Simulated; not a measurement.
The relaxed structure here is a generated cell of Pt: the first start was made by placing the elements on the sites of a structure type, and the end was not matched to a known phase here, so it may be hypothetical. Known forms of Pt include space group No. 225.

One stationary structure of Pt. Level of theory: PBE (plane waves to 420 eV, PAW, scalar-relativistic).

```cif
data_Pt12
_chemical_formula_sum 'Pt12'
_space_group_name_H-M_alt 'P 1'
_space_group_IT_number 1
_cell_length_a 5.11108
_cell_length_b 5.11108
_cell_length_c 7.77442
_cell_angle_alpha 90.000
_cell_angle_beta 90.000
_cell_angle_gamma 90.000
loop_
_space_group_symop_operation_xyz
  'x, y, z'
loop_
_atom_site_label
_atom_site_type_symbol
_atom_site_fract_x
_atom_site_fract_y
_atom_site_fract_z
_atom_site_occupancy
Pt1 Pt 0.20960 0.20960 0.00000 1
Pt2 Pt 0.70960 0.29040 0.25000 1
Pt3 Pt 0.29040 0.70960 0.75000 1
Pt4 Pt 0.79040 0.79040 0.50000 1
Pt5 Pt 0.21245 0.33059 0.33650 1
Pt6 Pt 0.71245 0.16941 0.91350 1
Pt7 Pt 0.28755 0.83059 0.41350 1
Pt8 Pt 0.78755 0.66941 0.83650 1
Pt9 Pt 0.66941 0.78755 0.16350 1
Pt10 Pt 0.16941 0.71245 0.08650 1
Pt11 Pt 0.83059 0.28755 0.58650 1
Pt12 Pt 0.33059 0.21245 0.66350 1
```

Determine the symmetry and give the standard cell with its independent sites.

Space group P4₃2₁2 (No. 96); a = 5.111 Å, b = 5.111 Å, c = 7.774 Å, α = 90.00°, β = 90.00°, γ = 90.00°

```csv
atom,site,symmetry,x,y,z
Pt,4a,..2,0.2096,0.2096,0.0000
Pt,8b,1,0.2125,0.3306,0.3365
```

Give the shortest distances between elements (the closest pairs, up to four, under 3.6 Å).

Pt–Pt 2.64 Å.

```json
{
 "volume_per_atom": "16.92 Å³",
 "band_gap": "no gap (metallic)",
 "Density of states at the Fermi level": "about 1.1 states/eV/atom (0.05 eV Fermi–Dirac broadening, 8×8×5 k-mesh)"
}
```

The run was made without spin polarisation, so magnetism was not tested.

The run could not lose the symmetry of its start: the end is stationary, and may be a saddle point rather than a minimum.
